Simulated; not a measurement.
The relaxed structure here is a generated cell of CoSn: the first start was made by placing the elements on the sites of a structure type, and the end was not matched to a known phase here, so it may be hypothetical. Known forms of CoSn include space group No. 191.

One stationary structure of CoSn. Method: PBEsol (plane waves to 420 eV, PAW, scalar-relativistic).

```cif
data_Co4Sn4
_chemical_formula_sum 'Co4 Sn4'
_space_group_name_H-M_alt 'P 1'
_space_group_IT_number 1
_cell_length_a 5.05547
_cell_length_b 5.05547
_cell_length_c 5.14891
_cell_angle_alpha 90.000
_cell_angle_beta 90.000
_cell_angle_gamma 90.000
loop_
_space_group_symop_operation_xyz
  'x, y, z'
loop_
_atom_site_label
_atom_site_type_symbol
_atom_site_fract_x
_atom_site_fract_y
_atom_site_fract_z
_atom_site_occupancy
Co1 Co 0.29384 0.70616 0.00000 1
Co2 Co 0.79384 0.79384 0.50000 1
Co3 Co 0.20616 0.20616 0.50000 1
Co4 Co 0.70616 0.29384 0.00000 1
Sn1 Sn 0.21300 0.21300 0.00000 1
Sn2 Sn 0.71300 0.28700 0.50000 1
Sn3 Sn 0.28700 0.71300 0.50000 1
Sn4 Sn 0.78700 0.78700 0.00000 1
```

Question: Determine the symmetry and give the standard cell with its independent sites.

Answer: Space group P4₂/mnm (No. 136); a = b = 5.055 Å, c = 5.149 Å, α = β = γ = 90.00°

```tsv
atom	site	symmetry	x	y	z
Co	4g	m.2m	0.2062	0.2062	0.5000
Sn	4f	m.2m	0.2130	0.2130	0.0000
```

Question: Give the shortest distances between elements (the closest pairs, up to four, under 3.6 Å).

Answer: Co–Sn 2.53 Å; Co–Co 2.95 Å; Sn–Sn 3.05 Å.

* **Volume per atom**: 16.45 Å³
* **Band gap**: zero (metallic)
* **Density of states at the Fermi level**: about 0.74 states/eV/atom (0.05 eV Fermi–Dirac broadening, 9×9×9 k-mesh)
* **Magnetic moment**: zero (the starting moments vanished)

No spin polarisation in the result: the starting moments vanished. A magnetic state may lie lower.

The run could not lose the symmetry of its start: the end is stationary, and may be a saddle point rather than a minimum.
